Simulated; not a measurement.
**Question.** Name substances whose values fall in all of these windows: atomisation energy 260 to 380 kcal/mol (CCSD(T)/CBS(def2-TZVPP,def2-QZVPP) + [CCSDT(Q) - CCSD(T)]/def2-SVP); atomisation energy De 1100 to 1600 kJ/mol (CCSD(T)/CBS(def2-TZVPPD,def2-QZVPPD)).

**Answer.** This is not unique; one that fits is 

```json
[
 {"substance": "H2Br2Si (SMILES Br[SiH2]Br)", "atomisation energy": "328.3 kcal/mol", "atomisation energy De": "1371.3 kJ/mol", "conditions": "electronic, to ground-state atoms. No spin-orbit coupling; geometry B3LYP-D3(BJ)/def2-TZVP. Frozen core, no spin-orbit coupling"}
]
```

Stability and synthesis are not judged here.
